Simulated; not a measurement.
A starting guess for Zr2SiN:

```yaml
crystal:
  lattice:
    - [3.26224, 0.00000, 0.00000]
    - [-1.63112, 2.82518, 0.00000]
    - [0.00000, 0.00000, 14.42791]
  atoms:
    - { symbol: Zr, position: [0.66667, 0.33333, 0.58908] }
    - { symbol: Zr, position: [0.33333, 0.66667, 0.41092] }
    - { symbol: Zr, position: [0.33333, 0.66667, 0.08908] }
    - { symbol: Zr, position: [0.66667, 0.33333, 0.91092] }
    - { symbol: Si, position: [0.66667, 0.33333, 0.25000] }
    - { symbol: Si, position: [0.33333, 0.66667, 0.75000] }
    - { symbol: N, position: [0.00000, 0.00000, 0.50000] }
    - { symbol: N, position: [0.00000, 0.00000, 0.00000] }
```

### Question
What pressure and largest force component does r²SCAN (plane waves, PAW) find here?

### Answer
-9.1 GPa and 1.10 eV/Å.

### Question
Cell and atoms are relaxed under the start's symmetry. What changes?

### Answer
The volume shrinks by 7.0 % and the energy changes by -90 meV/atom; space group P6_3/mmc. Structure at the end of this first relaxation, on a coarse k-mesh:
```yaml
crystal:
  lattice:
    - [3.26088, 0.00000, 0.00000]
    - [-1.63044, 2.82401, 0.00000]
    - [0.00000, 0.00000, 13.43101]
  atoms:
    - { symbol: Zr, position: [0.66667, 0.33333, 0.59546] }
    - { symbol: Zr, position: [0.33333, 0.66667, 0.40454] }
    - { symbol: Zr, position: [0.33333, 0.66667, 0.09546] }
    - { symbol: Zr, position: [0.66667, 0.33333, 0.90454] }
    - { symbol: Si, position: [0.66667, 0.33333, 0.25000] }
    - { symbol: Si, position: [0.33333, 0.66667, 0.75000] }
    - { symbol: N, position: [0.00000, 0.00000, 0.50000] }
    - { symbol: N, position: [0.00000, 0.00000, 0.00000] }
```

The start of the workflow was typed in or built on a structure type; neither database checked (COD, Materials Project) lists it. Its standing as an ambient phase is unchecked. Symmetry was held in the r²SCAN relaxation; whether a distortion lowers the energy is not shown. No spin polarisation was allowed.

Potentials: the earlier of the program's two PAW sets. The files were generated under PBE; for other functionals the program regenerates the frozen cores, and for LDA and PBEsol the local potential too.
